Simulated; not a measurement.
Input:

Input:
```yaml
crystal:
  lattice:
    - [-4.0337974675, 4.0337974675, 4.0337974675]
    - [4.0337974675, -4.0337974675, 4.0337974675]
    - [4.0337974675, 4.0337974675, -4.0337974675]
  atoms:
    - { symbol: Sn, position: [0.5, 0.75, 0.25] }
    - { symbol: Sn, position: [0.25, 0.5, 0.75] }
    - { symbol: Sn, position: [0.75, 0.5, 0.25] }
    - { symbol: Sn, position: [0.5, 0.25, 0.75] }
    - { symbol: Sn, position: [0.25, 0.75, 0.5] }
    - { symbol: Sn, position: [0.75, 0.25, 0.5] }
kpoints:
  mp_grid: { grid: [6, 6, 6] }
  band_path:
    path:
      - [[0.0, 0.0, 0.0], [0.5, -0.5, 0.5], [0.0, 0.0, 0.5], [0.0, 0.0, 0.0], [0.25, 0.25, 0.25], [0.5, -0.5, 0.5]]  # Γ-H-N-Γ-P-H
      - [[0.25, 0.25, 0.25], [0.0, 0.0, 0.5]]  # P-N
    npoints: 12
basis: { xc_grid: 2 }
hamiltonian:
  xc: pbesol
  pseudopotentials: { paw: { folder: ./paw }, kind: paw_fr }
magnetization: { noncollinear: true, spin_orbit: true }
scf:
  n_extra_bands: 12
  convergence: { dr2_threshold: 0.0000000001 }
  occupations: { method: gaussian, width: 0.05 }
output: { eigenvalues: true }
```

Output (shortened):

```
Pseudopotential: Sn, paw, valence charge 14
Functional definition: PBEsol
non-collinear run that drives no moment, with spin-orbit …
Crystal: 6 atoms, lattice volume = 262.544 Å³
Basis set: ecut = 420 eV, 5089 PW (Γ), exchange–correlation on 96×96×96 points (8 copies of the dense FFT grid, shifted against one another)
Bands: 96, of which v1, the nominal top of the filled ones, is band 84 counted from 1 (83 counted from 0)
Symmetry: 48 space group operations + 48 with time reversal
k-points: 16 of 216
Projection manifold: j_resolved (fully-relativistic pseudo-atomic orbitals)
SCF iter   1: F=—  HF=-35710.892307 eV  |F-HF|=—  |Δ(HF+E_count)|=         —  Δρ=1.92e-2  dr2=1.32e0  dr2_m=0.00e0 (ungated)  ethr=3.10e-3  |M|=0.00e0 ∫|m|=0.00e0 μB  |m|>n=0.0e0 m-floor=0.0e0 τ_xc=0.0e0  β_m=0.30  ⟨swp⟩=7.7  Hψ=3950  notcnv=0
preconditioner: auto → Resta (q_TF=auto, 2.256 Å⁻¹)
spin=Noncollinear: Resta preconditioning applied to the charge; magnetization (m_x, m_y, m_z) channels mix plain (no charge-response kernel on spin).
SCF iter   2: F=—  HF=-35710.724152 eV  |F-HF|=—  |Δ(HF+E_count)|=   1.68e-1  Δρ=1.41e-2  dr2=7.39e-1  dr2_m=0.00e0 (ungated)  ethr=1.57e-3  |M|=0.00e0 ∫|m|=0.00e0 μB  |m|>n=0.0e0 m-floor=0.0e0 τ_xc=0.0e0  β_m=0.65  ⟨swp⟩=1.3  Hψ=902  notcnv=0  defer=14
SCF iter   3: F=—  HF=-35710.542709 eV  |F-HF|=—  |Δ(HF+E_count)|=   1.81e-1  Δρ=1.34e-3  dr2=1.05e-2  dr2_m=0.00e0 (ungated)  ethr=8.80e-4  |M|=0.00e0 ∫|m|=0.00e0 μB  |m|>n=0.0e0 m-floor=0.0e0 τ_xc=0.0e0  β_m=0.74  ⟨swp⟩=2.6  Hψ=980  notcnv=0  defer=50
SCF iter   4: F=—  HF=-35710.551012 eV  |F-HF|=—  |Δ(HF+E_count)|=   8.30e-3  Δρ=5.15e-4  dr2=2.43e-3  dr2_m=0.00e0 (ungated)  ethr=1.25e-5  |M|=0.00e0 ∫|m|=0.00e0 μB  |m|>n=0.0e0 m-floor=0.0e0 τ_xc=0.0e0  β_m=0.87  ⟨swp⟩=2.2  Hψ=920  notcnv=0  defer=90
SCF iter   5: F=—  HF=-35710.555040 eV  |F-HF|=—  |Δ(HF+E_count)|=   4.03e-3  Δρ=1.37e-4  dr2=9.89e-5  dr2_m=0.00e0 (ungated)  ethr=2.90e-6  |M|=0.00e0 ∫|m|=0.00e0 μB  |m|>n=0.0e0 m-floor=0.0e0 τ_xc=0.0e0  β_m=0.94  ⟨swp⟩=2.2  Hψ=942  notcnv=0  defer=90
SCF iter   6: F=—  HF=-35710.555439 eV  |F-HF|=—  |Δ(HF+E_count)|=   3.99e-4  Δρ=4.33e-5  dr2=7.58e-6  dr2_m=0.00e0 (ungated)  ethr=1.18e-7  |M|=0.00e0 ∫|m|=0.00e0 μB  |m|>n=0.0e0 m-floor=0.0e0 τ_xc=0.0e0  β_m=0.97  ⟨swp⟩=3.7  Hψ=1578  notcnv=0  defer=90
SCF iter   7: F=—  HF=-35710.555415 eV  |F-HF|=—  |Δ(HF+E_count)|=   2.34e-5  Δρ=8.93e-6  dr2=3.01e-7  dr2_m=0.00e0 (ungated)  ethr=9.03e-9  |M|=0.00e0 ∫|m|=0.00e0 μB  |m|>n=0.0e0 m-floor=0.0e0 τ_xc=0.0e0  β_m=0.98  ⟨swp⟩=2.4  Hψ=1449  notcnv=0  defer=90
SCF iter   8: F=—  HF=-35710.555416 eV  |F-HF|=—  |Δ(HF+E_count)|=   1.18e-6  Δρ=1.24e-6  dr2=4.95e-9  dr2_m=0.00e0 (ungated)  ethr=3.58e-10  |M|=0.00e0 ∫|m|=0.00e0 μB  |m|>n=0.0e0 m-floor=0.0e0 τ_xc=0.0e0  β_m=0.99  ⟨swp⟩=2.8  Hψ=1415  notcnv=0  defer=90
SCF iter  10: F=-35710.555416 eV  HF=-35710.555416 eV  |F-HF|=0.00e0  |Δ(HF+E_count)|=   1.48e-9  Δρ=3.13e-8  dr2=3.86e-12  dr2_m=0.00e0 (ungated)  ethr=1.00e-12  |M|=0.00e0 ∫|m|=0.00e0 μB  |m|>n=0.0e0 m-floor=0.0e0 τ_xc=0.0e0  ⟨swp⟩=11.4  Hψ=2768  notcnv=0
SCF 1 converged in 10 iterations: F = -35710.555416 eV  dr2 = 3.86e-12
NSCF: frozen V_eff on 74 k-points
SCF converged after 10 iterations
Magnetization: |M| = 0.0000 μB,  M = (+0.0000, +0.0000, +0.0000) μB
Absolute magnetization: 0.0000 μB (∫|m|)
  site 0: m = (+0.0000, +0.0000, +0.0000) μB, |m| = 0.0000 μB  (R = 1.18 Å)
  site 1: m = (+0.0000, +0.0000, +0.0000) μB, |m| = 0.0000 μB  (R = 1.18 Å)
  site 2: m = (+0.0000, +0.0000, +0.0000) μB, |m| = 0.0000 μB  (R = 1.18 Å)
  site 3: m = (+0.0000, +0.0000, +0.0000) μB, |m| = 0.0000 μB  (R = 1.18 Å)
  site 4: m = (+0.0000, +0.0000, +0.0000) μB, |m| = 0.0000 μB  (R = 1.18 Å)
  site 5: m = (+0.0000, +0.0000, +0.0000) μB, |m| = 0.0000 μB  (R = 1.18 Å)
Free energy (F): -35710.555416 eV
Harris-Foulkes:  -35710.555416 eV  (|F-HF|=0.00e0)
Internal energy: -35710.554833 eV  (E = F + TS)
E sigma→0 (E₀):  -35710.555125 eV
Entropy (-TS):   -0.000584 eV (-0.097 meV/atom)
Fermi energy:    5.196977 eV
--- Per-component energies (eV) ---
  E_band       = -955.127311
  E_kinetic    = 1010.195199
  E_local      = -10205.049192  (includes V_loc(G=0)·N_el)
  E_nonlocal   = 884.084757
  E_hartree    = 4891.348512
  E_xc         = -746.212327
  E_vxc        = -479.875404  (∫ρ·V_xc dr)
  E_paw        = -25792.490860  (= ΣΔE_a)
  E_vpaw       = -1947.181490  (= ΣTr[D̂ρ^β])
  E_aug_tail   = 0.001729  (compensation charges beyond the density's cutoff)
  E_ewald      = -5754.159928
  E_core_change = 1.727278  (= ΣΔE_core)
  E_smearing   = -0.000584  (= −TS)
  E_closure    = 0.000000  (closes the sum)
  Σ components = -35710.555416   (vs F -35710.555416, Δ=0.00e0)
  [band-id]    e_kinetic+e_local+e_nonlocal+2·e_hartree+e_vxc+e_vpaw+e_augmentation_tail = -955.127378   (vs E_band -955.127311, Δ=-6.68e-5)
--- Band table (eV; the first three rows and the last of 16) ---
  k-point 0: bands = ["-16.8693", "-16.8693", "-16.8693", "-16.8693", "-16.8611", "-16.8611", "-16.8478", "-16.8478", "-16.8331", "-16.8331", "-16.8123", "-16.8123", "-16.8123", "-16.8123", "-16.7959", "-16.7959", "-16.7837", "-16.7837", "-16.7837", …
  k-point 1: bands = ["-16.8714", "-16.8714", "-16.8695", "-16.8695", "-16.8580", "-16.8580", "-16.8490", "-16.8490", "-16.8307", "-16.8307", "-16.8166", "-16.8166", "-16.8146", "-16.8146", "-16.7941", "-16.7941", "-16.7830", "-16.7830", "-16.7781", …
  k-point 2: bands = ["-16.8750", "-16.8750", "-16.8692", "-16.8692", "-16.8529", "-16.8529", "-16.8493", "-16.8493", "-16.8300", "-16.8300", "-16.8246", "-16.8246", "-16.8124", "-16.8124", "-16.7962", "-16.7962", "-16.7791", "-16.7791", "-16.7678", …
  k-point 15: bands = ["-16.8888", "-16.8888", "-16.8507", "-16.8507", "-16.8507", "-16.8507", "-16.8449", "-16.8449", "-16.8449", "-16.8449", "-16.8112", "-16.8112", "-16.8112", "-16.8112", "-16.8058", "-16.8058", "-16.7685", "-16.7685", "-16.7685", …
```

Cost: very roughly 5 core-minutes on shared cores.

Space group Im-3m. The start of the workflow was typed in or built on a structure type; the Crystallography Open Database copy checked does not list it. It is not the phase usual at ambient conditions (space group No. 141). Symmetry was held in the PBEsol relaxation; whether a distortion lowers the energy is not shown. The volume moved by 32 % from the start of the relaxation.

Potentials: the earlier of the program's two PAW sets. The files were generated under PBE; for other functionals the program regenerates the frozen cores, and for LDA and PBEsol the local potential too.

The program is a plane-wave DFT code.
